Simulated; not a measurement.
La$_{2}$O$_{3}$:
```yaml
crystal:
  lattice:
    - [-5.68931, 5.68931, 5.68931]
    - [5.68931, -5.68931, 5.68931]
    - [5.68931, 5.68931, -5.68931]
  atoms:
    - { symbol: La, position: [0.72109, 0.47109, 0.25000] }
    - { symbol: La, position: [0.27891, 0.52891, 0.75000] }
    - { symbol: La, position: [0.77891, 0.02891, 0.75000] }
    - { symbol: La, position: [0.22109, 0.97109, 0.25000] }
    - { symbol: La, position: [0.25000, 0.72109, 0.47109] }
    - { symbol: La, position: [0.75000, 0.27891, 0.52891] }
    - { symbol: La, position: [0.75000, 0.77891, 0.02891] }
    - { symbol: La, position: [0.25000, 0.22109, 0.97109] }
    - { symbol: La, position: [0.47109, 0.25000, 0.72109] }
    - { symbol: La, position: [0.52891, 0.75000, 0.27891] }
    - { symbol: La, position: [0.02891, 0.75000, 0.77891] }
    - { symbol: La, position: [0.97109, 0.25000, 0.22109] }
    - { symbol: La, position: [0.50000, 0.00000, 0.00000] }
    - { symbol: La, position: [0.50000, 0.50000, 0.50000] }
    - { symbol: La, position: [0.00000, 0.00000, 0.50000] }
    - { symbol: La, position: [0.00000, 0.50000, 0.00000] }
    - { symbol: O, position: [0.48927, 0.75877, 0.02658] }
    - { symbol: O, position: [0.51073, 0.24123, 0.97342] }
    - { symbol: O, position: [0.23219, 0.46269, 0.47342] }
    - { symbol: O, position: [0.76781, 0.53731, 0.52658] }
    - { symbol: O, position: [0.01073, 0.03731, 0.26950] }
    - { symbol: O, position: [0.98927, 0.96269, 0.73050] }
    - { symbol: O, position: [0.26781, 0.74123, 0.23050] }
    - { symbol: O, position: [0.73219, 0.25877, 0.76950] }
    - { symbol: O, position: [0.02658, 0.48927, 0.75877] }
    - { symbol: O, position: [0.97342, 0.51073, 0.24123] }
    - { symbol: O, position: [0.47342, 0.23219, 0.46269] }
    - { symbol: O, position: [0.52658, 0.76781, 0.53731] }
    - { symbol: O, position: [0.26950, 0.01073, 0.03731] }
    - { symbol: O, position: [0.73050, 0.98927, 0.96269] }
    - { symbol: O, position: [0.23050, 0.26781, 0.74123] }
    - { symbol: O, position: [0.76950, 0.73219, 0.25877] }
    - { symbol: O, position: [0.75877, 0.02658, 0.48927] }
    - { symbol: O, position: [0.24123, 0.97342, 0.51073] }
    - { symbol: O, position: [0.46269, 0.47342, 0.23219] }
    - { symbol: O, position: [0.53731, 0.52658, 0.76781] }
    - { symbol: O, position: [0.03731, 0.26950, 0.01073] }
    - { symbol: O, position: [0.96269, 0.73050, 0.98927] }
    - { symbol: O, position: [0.74123, 0.23050, 0.26781] }
    - { symbol: O, position: [0.25877, 0.76950, 0.73219] }
```

Relaxed with r²SCAN. Special points in fractions of this cell's reciprocal vectors: Γ (0.000, 0.000, 0.000); H (0.500, -0.500, 0.500); N (0.000, 0.000, 0.500); P (0.250, 0.250, 0.250).

List the band energies nearest the valence-band maximum at these points for r²SCAN in a plane-wave PAW code.

In eV from the valence-band maximum; about four levels below and three above (degenerate sets whole), none deeper than 8.9 eV; points with the same levels are listed once.

| k | below | above |
|---|---|---|
| Γ | -0.22 -0.17 -0.17 -0.17 | 3.88 4.35 4.35 4.35 |
| H | -0.20 -0.20 -0.20 0.00 | 4.22 4.37 4.57 4.57 4.57 |
| N | -0.22 -0.22 -0.14 -0.14 | 4.31 4.31 4.48 4.48 |
| P | -0.24 -0.24 -0.24 -0.24 | 4.41 4.41 4.41 4.41 |

Space group Ia-3 (bixbyite). The first step of the workflow began from a Materials Project structure, measured or hypothetical; the Crystallography Open Database files this formula in space group No. 206, but the cells were not matched. It is not the phase usual at ambient conditions (space group No. 164). The cell was relaxed with r²SCAN under the symmetry of its start; whether a distortion lowers the energy is not shown. Scalar-relativistic: spin–orbit coupling is off unless named, which matters more the heavier the elements.

Potentials: the earlier of the program's two PAW sets. The files were generated under PBE; for other functionals the program regenerates the frozen cores, and for LDA and PBEsol the local potential too.
